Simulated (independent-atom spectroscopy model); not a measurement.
Simulated: specular X-ray reflectivity by Parratt recursion with Névot-Croce roughness and Henke factors; no beam divergence or background; θ is the grazing angle of incidence, not 2θ. Photon energy 10000 eV (λ = 1.2398 Å).

Q: A film of In lies on Si (density 2.33 g/cm³, roughness 0.26 nm). What thickness, density and surface roughness give this curve?

```csv
θ (°),log₁₀ R
0.07,-0.02
0.09,-0.02
0.11,-0.03
0.13,-0.03
0.15,-0.04
0.17,-0.05
0.19,-0.05
0.21,-0.07
0.23,-0.08
0.25,-0.11
0.27,-0.18
0.29,-0.45
0.31,-0.79
0.33,-0.87
0.35,-1.36
0.37,-1.16
0.39,-1.60
0.41,-1.52
0.43,-1.56
0.45,-2.12
0.47,-1.68
0.49,-1.97
0.51,-2.30
0.53,-1.90
0.55,-2.28
0.57,-2.50
0.59,-2.10
0.61,-2.48
0.63,-2.75
0.65,-2.29
0.67,-2.59
0.69,-3.04
0.71,-2.48
0.73,-2.66
0.75,-3.31
0.77,-2.70
0.79,-2.72
0.81,-3.44
0.83,-2.95
0.85,-2.79
0.87,-3.37
0.89,-3.27
0.91,-2.91
0.93,-3.27
0.95,-3.66
0.97,-3.07
0.99,-3.20
1.01,-3.94
1.03,-3.30
1.05,-3.21
1.07,-3.84
1.09,-3.62
1.11,-3.28
1.13,-3.65
1.15,-4.03
1.17,-3.42
1.19,-3.54
1.21,-4.29
1.23,-3.66
1.25,-3.52
```

A: The curve was made with thickness 51.3 nm, density 6.9 g/cm³ and roughness 0.19 nm. In a fit the fringe spacing fixes the thickness, the fringe contrast, and the critical angle where the film's is the higher one, the density, and the decay at high angle the roughness. Three successive clear minima on this grid, from 1.07° to 1.21°, give λ/(2Δsin θ) ≈ 51 nm without a refraction correction.
